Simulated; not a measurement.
Ag2S (anti-fluorite)

```xyz
3
Lattice="0.0000 3.0064 3.0064 3.0064 0.0000 3.0064 3.0064 3.0064 0.0000" Properties=species:S:1:pos:R:3 pbc="T T T"
S      0.0000     0.0000     0.0000
Ag     1.5032     1.5032     1.5032
Ag     4.5095     4.5095     4.5095
```

These are LDA (plane waves to 420 eV, PAW, scalar-relativistic) values and carry that method's errors. Harmonic phonons by density-functional perturbation theory on a 14×14×14 k mesh, in cm⁻¹ and rounded to 5; i marks imaginary ones, q is in fractions of the reciprocal vectors of the cell shown, and the three acoustic modes at Γ are left out. The program warned that its band solver left a few bands short of their tolerance. Ag2S was placed on the fluorite prototype; in this space group it isn't among the measured cells at hand, so whether it has been observed is unchecked; the measured ambient cells at hand have space group No. 14. Ag2S was relaxed with its symmetry unable to fall. At this level the bands of Ag2S touch or barely overlap. The PAW data are the program's earlier set.

**Question.** Is the structure dynamically stable at Γ, L = (0.5, 0.0, 0.0), X = (0.5, 0.5, 0.0)?

**Answer.** Unstable at this level: the lowest mode is 20i cm⁻¹ at X = (0.5, 0.5, 0.0).

**Question.** List the wavenumbers at Γ, L = (0.5, 0.0, 0.0), X = (0.5, 0.5, 0.0), with degeneracies.

**Answer.** 
```
q                                           wavenumbers (cm⁻¹)
-------------------  -----------------------------------------
Γ                                             35 (×3), 90 (×3)
L = (0.5, 0.0, 0.0)    0 (×2), 35, 75 (×2), 100, 170 (×2), 265
X = (0.5, 0.5, 0.0)  20i (×2), 40, 55 (×2), 105, 225 (×2), 260
```
